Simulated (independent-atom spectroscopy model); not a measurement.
Calculated: refractive index n = 1 − δ + i β from Henke atomic scattering factors, independent atoms; the tables cover 30 eV to 30 keV.

The intended calculation: TbAl₆Cu₆, density 6.288 g/cm³, photon energy 22162.9 eV.

Q: The run returned δ = 2.415e-07 and β = 6.025e-09. What was wrong with the input?

A: The density was typed ten times too small, and δ and β scale with it. The sound input gives δ = 2.415e-06 and β = 6.025e-08. The typed input was:

```yaml
formula: TbAl6Cu6
density: 0.6288   # g/cm3
photon_energy: 22162.9   # eV
```
